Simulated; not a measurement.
Starting cell, GeP$_{3}$ (space group R-3m):

```xyz
16
Lattice="7.0081 4.0461 6.2595 -3.5041 2.0231 3.1298 0.0000 -4.0461 3.1298" Properties=species:S:1:pos:R:3 pbc="T T T"
Ge     0.0000     0.0000     6.9159
Ge     3.5041     2.0231    10.0457
Ge     0.0000     0.0000     2.4734
Ge     3.5041     2.0231     5.6032
P      0.0000    -2.1207     3.6905
P      3.5041    -0.0976     6.8203
P      0.0000     2.1207     5.6988
P      3.5041     4.1437     8.8286
P      1.8365     1.0603     3.6905
P      5.3406     3.0834     6.8203
P     -1.8365    -1.0603     5.6988
P      1.6675     0.9627     8.8286
P     -1.8365     1.0603     3.6905
P      1.6675     3.0834     6.8203
P      1.8365    -1.0603     5.6988
P      5.3406     0.9627     8.8286
```

The atoms are displaced by Q × the pattern below (from a DFPT mode at L = (0.5, 0.0, 0.0), largest move 1; Q in Å), at fixed cell. (q is in reciprocal vectors of the primitive cell; the cell shown is doubled to hold the pattern.)

| atom | x | y | z |
|---|---|---|---|
| Ge1 | 0.006 | -0.011 | 0.000 |
| Ge2 | -0.006 | 0.011 | 0.000 |
| Ge3 | 0.006 | -0.011 | 0.000 |
| Ge4 | -0.006 | 0.011 | 0.000 |
| P5 | 0.492 | -0.377 | -0.235 |
| P6 | -0.492 | 0.377 | 0.235 |
| P7 | 0.492 | -0.377 | -0.235 |
| P8 | -0.492 | 0.377 | 0.235 |
| P9 | -0.500 | 0.866 | 0.000 |
| P10 | 0.500 | -0.866 | 0.000 |
| P11 | -0.500 | 0.866 | 0.000 |
| P12 | 0.500 | -0.866 | 0.000 |
| P13 | 0.080 | -0.615 | 0.235 |
| P14 | -0.080 | 0.615 | -0.235 |
| P15 | 0.080 | -0.615 | 0.235 |
| P16 | -0.080 | 0.615 | -0.235 |

The numbers are results of LDA (plane waves to 420 eV, PAW, scalar-relativistic), not measurements. k mesh 5×9×9 (Γ-centred), Fermi-Dirac smearing 0.05 eV. With partly filled bands, energies and forces of such displacements shift with the k mesh and the smearing. GeP3 was relaxed with its symmetry unable to fall.

At one point of the scan the forces (eV/Å) are:

```json
[
 {"atom": "Ge1", "Fx": "0.008", "Fy": "-0.039", "Fz": "0.004"},
 {"atom": "Ge2", "Fx": "-0.029", "Fy": "0.026", "Fz": "0.004"},
 {"atom": "Ge3", "Fx": "0.029", "Fy": "-0.026", "Fz": "-0.004"},
 {"atom": "Ge4", "Fx": "-0.008", "Fy": "0.039", "Fz": "-0.004"},
 {"atom": "P5", "Fx": "0.425", "Fy": "-0.408", "Fz": "-0.142"},
 {"atom": "P6", "Fx": "-1.006", "Fy": "0.662", "Fz": "0.545"},
 {"atom": "P7", "Fx": "1.006", "Fy": "-0.662", "Fz": "-0.545"},
 {"atom": "P8", "Fx": "-0.425", "Fy": "0.408", "Fz": "0.142"},
 {"atom": "P9", "Fx": "-1.001", "Fy": "1.075", "Fz": "0.439"},
 {"atom": "P10", "Fx": "0.431", "Fy": "-1.405", "Fz": "0.439"},
 {"atom": "P11", "Fx": "-0.431", "Fy": "1.405", "Fz": "-0.439"},
 {"atom": "P12", "Fx": "1.001", "Fy": "-1.075", "Fz": "-0.439"},
 {"atom": "P13", "Fx": "0.071", "Fy": "-1.202", "Fz": "0.545"},
 {"atom": "P14", "Fx": "-0.141", "Fy": "0.572", "Fz": "-0.142"},
 {"atom": "P15", "Fx": "0.141", "Fy": "-0.572", "Fz": "0.142"},
 {"atom": "P16", "Fx": "-0.071", "Fy": "1.202", "Fz": "-0.545"}
]
```

### Question
Which point is it?
A) Q = -0.280 Å
B) Q = -0.140 Å
C) Q = -0.233 Å
D) Q = -0.093 Å

### Answer
D, Q = -0.093 Å

(For displaced atoms, the force is minus the slope of the energy, and its curvature is a force constant, which sets phonon frequencies.)
